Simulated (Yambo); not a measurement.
Yambo run on CsCdBr3 (cubic perovskite, space group Pm-3m, No. 221). The wavefunctions come from this Quantum ESPRESSO step (PBEsol, PseudoDojo standard norm-conserving files, scalar-relativistic):

```
&CONTROL
  calculation = 'nscf'
  pseudo_dir = './pseudo'
  outdir = './out'
/
&SYSTEM
  ibrav = 0
  nat = 5
  ntyp = 3
  ecutwfc = 102.0
  ecutrho = 408.0
  occupations = 'fixed'
  force_symmorphic = .true.
  nbnd = 308
/
&ELECTRONS
  conv_thr = 5e-09
  diago_full_acc = .true.
  diago_thr_init = 1e-08
/
ATOMIC_SPECIES
Br 79.9040 Br.upf
Cd 112.4140 Cd.upf
Cs 132.9055 Cs.upf
CELL_PARAMETERS angstrom
  5.530070000000   0.000000000000   0.000000000000
  0.000000000000   5.530070000000   0.000000000000
  0.000000000000   0.000000000000   5.530070000000
ATOMIC_POSITIONS crystal
Br   0.000000000000   0.500000000000   0.500000000000
Br   0.500000000000   0.000000000000   0.500000000000
Br   0.500000000000   0.500000000000   0.000000000000
Cd   0.500000000000   0.500000000000   0.500000000000
Cs   0.000000000000   0.000000000000   0.000000000000
K_POINTS automatic
2 2 2 0 0 0
```

Yambo input:

```
rim_cut
gw0
dyson
el_el_corr
HF_and_locXC
ppa
em1d
RandQpts= 1000000
RandGvec= 1 Ry
EXXRLvcs= 102 Ry
VXCRLvcs= 408 Ry
Chimod= "HARTREE"
% BndsRnXp
 5 | 307 |
%
NGsBlkXp= 8 Ry
% LongDrXp
 1.0 | 1.0 | 1.0 |
%
PPAPntXp= 27.2114 eV
% GbndRnge
 1 | 307 |
%
GTermKind= "BG"
DysSolver= "n"
ExtendOut
% QPkrange
 1 | 1 | 25 | 26 |
 2 | 2 | 25 | 26 |
 3 | 3 | 25 | 26 |
 4 | 4 | 25 | 26 |
%
```

k points by index: 1 = Γ, 2 = X, 3 = M, 4 = R.

Table of the .qp output:

```
#    K-point    Band    Eo [eV]    E [eV]    E-Eo [eV]    Vxc [eV]    Vnlxc [eV]    Sc|Eo [eV]    Sc|E [eV]    dSc/dw|Eo [eV]    Re(Z)    Im(Z)
#
    1    25    -0.366334    -1.405272    -1.038937    -12.87199    -16.51618    2.323423    2.605250    -7.380443    0.786639    -0.001590
    1    26    0.675119    1.206556    0.531437    -12.12289    -7.991220    -3.475608    -3.600237    -6.380175    0.810064    -0.001346
    2    25    -0.588548    -1.660189    -1.071641    -12.54802    -16.30907    2.397491    2.689418    -7.411547    0.785932    -0.001700
    2    26    3.585792    4.075286    0.489494    -13.64825    -9.509567    -3.527605    -3.649193    -6.760252    0.801002    0.001099
    3    25    -0.013893    -0.791688    -0.777796    -15.22725    -18.42534    2.212465    2.420302    -7.270040    0.789158    -0.001523
    3    26    5.281111    5.959468    0.678357    -13.74959    -8.668464    -4.224750    -4.402771    -7.139638    0.792154    -0.001417
    4    25    0.000000    -1.086698    -1.086698    -12.93779    -16.70071    2.381995    2.676223    -7.366572    0.786954    -0.001583
    4    26    5.044698    5.461845    0.417146    -9.244639    -4.857394    -3.878711    -3.970099    -5.959513    0.820337    -0.001307
```
(The two width columns are left out.) Convergence of these settings isn't established.

Spin-orbit coupling is not included.

Geometry of the Materials Project entry, not relaxed at this level.
